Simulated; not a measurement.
ZrGe:
```cif
data_Ge4Zr4
_chemical_formula_sum 'Zr4 Ge4'
_space_group_name_H-M_alt 'Pnma'
_space_group_IT_number 62
_space_group_name_Hall '-P 2ac 2n'
_cell_length_a 7.10400
_cell_length_b 3.94648
_cell_length_c 5.42081
_cell_angle_alpha 90.000
_cell_angle_beta 90.000
_cell_angle_gamma 90.000
loop_
_space_group_symop_operation_xyz
  'x, y, z'
  '-x, -y, -z'
  '-x+1/2, -y, z+1/2'
  'x+1/2, y, -z+1/2'
  'x+1/2, -y+1/2, -z+1/2'
  '-x+1/2, y+1/2, z+1/2'
  '-x, y+1/2, -z'
  'x, -y+1/2, z'
loop_
_atom_site_label
_atom_site_type_symbol
_atom_site_symmetry_multiplicity
_atom_site_Wyckoff_symbol
_atom_site_fract_x
_atom_site_fract_y
_atom_site_fract_z
_atom_site_occupancy
Zr1 Zr 4 c 0.17806 0.25000 0.13312 1
Ge1 Ge 4 c 0.04744 0.25000 0.65438 1
```

Relaxed at zero pressure with plane-wave PAW PBE.

Problem. The volume is raised by 6 % and shape and atoms relax at that volume. What pressure results, and how do the axes share the change?

Solution. -6.3 GPa; a 2.0 %, b 2.1 %, c 1.8 %; the energy rises by 24 meV/atom.

Problem. Give the new structure.

Solution. 
Space group Pnma (No. 62); a = 7.2442 Å, b = 4.0300 Å, c = 5.5180 Å, α = β = γ = 90.00°

```
atom  site  symmetry       x       y       z
----  ----  --------  ------  ------  ------
Zr      4c       .m.  0.1789  0.2500  0.1356
Ge      4c       .m.  0.0482  0.2500  0.6571
```

The phase is kept; no other phase was compared at this pressure.

A made-up cell: these elements were put on the sites of a structure type; the Crystallography Open Database copy checked does not list it. Whether it is the stable phase at ambient conditions was not checked. The PBE relaxation kept the symmetry of its start; whether a distortion lowers the energy is not shown. The run is not spin-polarised. The volume moved by -28 % from the start of the relaxation.

Potentials: the later of the program's two PAW sets.
